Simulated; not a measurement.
RaIr3 (AuCu3-type structure): a workflow

Method: PBEsol, scalar-relativistic; no spin polarisation; PAW, 600 eV, 8×8×8 k-mesh, Gaussian smearing of 0.05 eV. The datasets are the program's generated set soft_2.

The start was a prototype's sites filled with these elements, not a measured cell.

Starting cell:

```
CELL_PARAMETERS angstrom
4.78151 0.00000 0.00000
0.00000 4.78151 0.00000
0.00000 0.00000 4.78151
ATOMIC_POSITIONS crystal
Ra 0.00000 0.00000 0.00000
Ir 0.00000 0.50000 0.50000
Ir 0.50000 0.50000 0.00000
Ir 0.50000 0.00000 0.50000
```

The steps in volume:

| run | level | k-mesh | kind | V (Å³/atom) | P (GPa) | E − E(final) (meV/atom) | gap on the mesh (eV) |
| --- | --- | --- | --- | --- | --- | --- | --- |
| 1 | PBEsol | 8×8×8 | fixed cell | 27.33 | -21.8 | 512.9 | metal |
| 2 | PBEsol | 8×8×8 | fixed cell | 25.96 | -21.5 | 327.9 | metal |
| 3 | PBEsol | 8×8×8 | fixed cell | 24.67 | -20.8 | 155.9 | metal |
| 4 | PBEsol | 8×8×8 | fixed cell | 23.43 | -19.5 | 0.0 | metal |

At this volume the pressure is -19.5 GPa, so the search was stopped short, and this level's equilibrium lies at a smaller volume.

The final structure (symmetry read at 0.01 Å). It takes space group Pm-3m (No. 221, cubic). Conventional cell: a = 4.542 Å, b = 4.542 Å, c = 4.542 Å, α = 90.00°, β = 90.00°, γ = 90.00°. Ra (site symmetry m-3m) has 12 Ir at 3.21 Å as nearest neighbours. Ir (site symmetry 4/mmm) is surrounded by 4 Ra at 3.21 Å and 8 Ir at 3.21 Å. (Neighbours are counted to 15 % beyond the shortest distance.)

At the final geometry the gap, band path included, is zero (metallic). The runs in the table took roughly 2.4 core-minutes.

**What lies behind the numbers.**

The calculation's cell holds 71 valence electrons, an odd number. Without magnetic order each band takes two, so one stays part-filled and the crystal must be a metal. (Only strong correlation, outside this picture, could make a Mott insulator of it.)

For elements this heavy, spin–orbit coupling would shift levels and gaps; it isn't included here.
